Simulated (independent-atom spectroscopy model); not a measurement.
# MgH₂SeO₅: microprobe k-ratios

Material: MgH₂SeO₅, density 3.037 g/cm³ (from a DFT-relaxed cell). Simulated microprobe data: single-scattering Monte Carlo (8000 tracks, Dirac elastic cross sections, Joy-Luo stopping), k-ratios against notional pure-element standards, absorption on the way out, no fluorescence or Coster-Kronig feeding. H to Be give no line. Absorption of lines under 1 keV comes from tables that are poor there, so their k-ratios are uncertain by tens of per cent; lines near an edge of the matrix are ill-defined too.

Beam 10 keV at normal incidence, take-off angle 40°.

```tsv
line	mass share (%)	k-ratio	k / mass fraction	escaping fraction	mean depth (nm)
Mg Kα	13.1	0.116	0.88	0.79	300
Se Lα	42.6	0.307	0.72	0.78	290
O Kα	43.2	0.308	0.71	0.52	320
```

Run: 0.27 s of CPU time on 1 thread of Intel(R) Xeon(R) Processor @ 2.60GHz (shared host), peak memory 0.87 GiB. The time includes the standards where they had not yet been cached.
